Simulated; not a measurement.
This run works on a proposed trial structure, not on a known crystal.

Input and command of a plane-wave DFT calculation:

```yaml
crystal:
  lattice:
    - [1.3025, 0.75199873, 4.25333333]
    - [-1.3025, 0.75199873, 4.25333333]
    - [0.0, -1.50399745, 4.25333333]
  atoms:
    - { symbol: Mn, position: [0.0, 0.0, 0.0], spin: 4.0 }
    - { symbol: Ru, position: [0.5, 0.5, 0.5] }
basis:
  ecutwfc: 420
kpoints:
  mp_grid: { grid: [9, 9, 9] }
hamiltonian:
  xc: pbe
scf:
  occupations: { method: gaussian, width: 0.2 }
  lower_state_search: "off"
output:
  forces: true
  stress: true
  eigenvalues: true
  populations: true
magnetization:
  spin_polarized: true
relax:
  adjacent_minimum: "off"
  f_tol: 0.08
  max_steps: 16
  cell: { stress_tol: 0.8 }
```

```bash
dft run input.yaml --threads 1 --pin off --max-ram 2560MiB --backend cpu --events-out ev --progress --plain --runs-dir out
```

Processor: Intel(R) Xeon(R) Processor @ 2.50GHz (Skylake/Cascade Lake), 1 thread, on a host shared with other jobs.

**Question.** Estimate time, memory and problem size.

**Answer.** About 75 s, peak memory 0.4 GiB. It solves 22 bands at 85 k points (after reduction by symmetry) with about 501 plane waves (on the last cell), in 37 SCF iterations over 3 ionic steps.
